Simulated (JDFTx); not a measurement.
```json
{
 "surface": "MgSc(111), Sc outermost, slab composition Mg5Sc6",
 "bulk": "MgSc, Pm-3m, lattice of mp-1174 (not re-optimised)",
 "slab": "11 atoms in 11 planes, 1x1, 10.4 Å between the outermost planes",
 "in-plane cell": "5.086 × 5.086 Å, 22.40 Å²",
 "cell_height": "26.4 Å",
 "sampling": "6×6×1 k mesh, Fermi smearing 0.01 Ha, no spin polarisation"
}
```

Whether this polymorph is the ambient one wasn't checked. Neither spin polarisation nor a larger cell was tried.

Level of theory: PBE, GBRV ultrasoft potentials, plane waves to 20/100 Ha; code: JDFTx (a modified build). Vacuum. The outer atoms relax from bulk positions, keeping the cell's symmetry; the lattice is not PBE's own optimum in this code, and that strain can shift the moves by a few hundredths of an ångström. Input:

```
lattice \
  9.6114274485 4.8057137148 0.0000000000 \
  0.0000000000 8.3237403260 0.0000000000 \
  0.0000000000 0.0000000000 49.8887696901
coords-type Lattice
ion Mg 0.3333333330 0.3333333330 -0.1573038920 0
ion Mg 0.6666666670 0.6666666670 -0.0786519460 0
ion Mg 0.0000000000 0.0000000000 0.0000000000 0
ion Mg 0.3333333330 0.3333333330 0.0786519460 0
ion Mg 0.6666666670 0.6666666670 0.1573038920 0
ion Sc 0.6666666670 0.6666666670 -0.1966298650 1
ion Sc 0.0000000000 0.0000000000 -0.1179779190 0
ion Sc 0.3333333330 0.3333333330 -0.0393259730 0
ion Sc 0.6666666670 0.6666666670 0.0393259730 0
ion Sc 0.0000000000 0.0000000000 0.1179779190 0
ion Sc 0.3333333330 0.3333333330 0.1966298650 1
ion-species pseudo/mg_pbe_v1.4.upf
ion-species pseudo/sc_pbe_v1.upf
elec-cutoff 20 100
elec-ex-corr gga-PBE
coulomb-interaction Slab 001
coulomb-truncation-embed 0 0 0
kpoint-folding 6 6 1
elec-smearing Fermi 0.01
lcao-params 10
elec-n-bands 76
electronic-scf nIterations 100 energyDiffThreshold 1e-07
ionic-minimize nIterations 10 energyDiffThreshold 1e-5 knormThreshold 4e-4
dump-name vac.$VAR
dump End State Ecomponents EigStats BandEigs Forces ElecDensity IonicPositions Fillings Kpoints Dtot
```

Question: How far do the free atoms of the upper face move along the normal, and how much energy is released?

Answer: Sc (atom 11) -0.13 Å (positive: outward). The free energy falls by 0.053 eV per cell, 19 mJ/m².
